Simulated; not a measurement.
PdI2 in space group Pnnm (No. 58; Pd on 2a, I on 4g), plane-wave PAW PBE. The conduction-band minimum lies on the Γ–Z line, 47 % of the way from Γ, with 2 equivalent valleys. Second derivatives d²E/dk² of the lowest band at one valley (eV·Å²), along Cartesian directions:

```
direction  d²E/dk²
---------  -------
[100]       0.8086
[010]        2.315
[001]        18.09
[110]        1.553
[101]        9.455
[011]        10.21
```

Task: Find the principal effective masses, the density-of-states mass and the conductivity mass.

Result: Off-diagonal terms follow from H_xy = H[110] − (H_xx + H_yy)/2, and m*/mₑ = 7.620 eV·Å² over each eigenvalue: 0.42, 3.3, 9.4. One valley's DOS mass (m₁m₂m₃)^(1/3) = 2.4, conductivity mass 3/(Σ 1/mᵢ) = 1.1 mₑ.

Task: What effective density of states Nc follows at 300 K for parabolic valleys?

Result: Nc = 2.509e19 × 2 × (2.4)^(3/2) ≈ 1.9e20 cm⁻³.

The first step of the workflow began from a Materials Project structure, measured or hypothetical; the Crystallography Open Database copy checked does not list it. COD files the formula under space group No. 14. Whether it is the stable phase at ambient conditions was not checked. The PBE relaxation kept the symmetry of its start; its stability against distortions is not shown here. No spin polarisation was allowed. A crystal of weakly bound chains computed without a dispersion correction: the cell and the soft elastic constants depend strongly on that. Scalar-relativistic: spin–orbit coupling is off unless named, which matters more the heavier the elements.

Potentials: the later of the program's two PAW sets.

Edges and masses are those of Kohn–Sham bands, whose gap is no quasiparticle gap.
